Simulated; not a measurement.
With r²SCAN in a plane-wave PAW code, LiNbO3 in the trigonal phase (R-3c; Li on 6a, Nb on 6b, O on 18e) relaxes to a = 5.184 Å, c = 13.688 Å. Li has 3 nearest neighbours from 1.96 Å (trigonal planar); Nb has 6 nearest neighbours from 1.98 Å (octahedral). Against the elements it lies at -2.74 eV/atom, with no fitted shifts.

It is gapped at this level: 2.97 eV (indirect). The screened hybrid HSE06 puts the gap at 3.94 eV. Gap from r²SCAN with spin–orbit coupling: 2.97 eV. The electron mass is 0.34, 0.56, 6.8 mₑ (principal values). The hole mass is 1.4, 2.0, 2.2 mₑ (principal values).

An equation-of-state fit gives a bulk modulus of 158 GPa. Bader charges are Li +0.91, Nb +2.92, O -1.28 e.

The first step of the workflow began from a Materials Project structure, measured or hypothetical; the Crystallography Open Database files this formula in space group No. 167, but the cells were not matched. It is not the phase usual at ambient conditions (space group No. 161). Symmetry was held in the r²SCAN relaxation; whether a distortion lowers the energy is not shown. No spin polarisation was allowed. The references are the lowest solids computed at this level, not always the standard phases (solids in place of the gases). Spin–orbit coupling is left out wherever it is not named.

Potentials: the later of the program's two PAW sets.
